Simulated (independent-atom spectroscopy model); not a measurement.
**Nd₂Al₉Rh₃: electron backscattering and penetration**

Material: Nd₂Al₉Rh₃, density 5.838 g/cm³ (from a DFT-relaxed cell). Monte Carlo simulation with 6000 electron tracks, free-atom Dirac elastic cross sections and the Joy-Luo stopping power; no straggling, secondaries or channelling.

Beam tilt 60° from the normal.

| beam (keV) | backscatter coefficient | mean exit energy / beam energy | depth holding 99 % of tracks (nm) | median deposition depth (nm) | radius holding 90 % of exits (nm) |
| --- | --- | --- | --- | --- | --- |
| 3 | 0.51 | 0.74 | 72 | 17 | 45 |
| 5 | 0.51 | 0.76 | 150 | 38 | 98 |
| 20 | 0.54 | 0.79 | 1400 | 370 | 870 |

Run: 0.89 s of CPU time on 1 thread of Intel(R) Xeon(R) Processor @ 2.60GHz (shared host), peak memory 0.87 GiB.
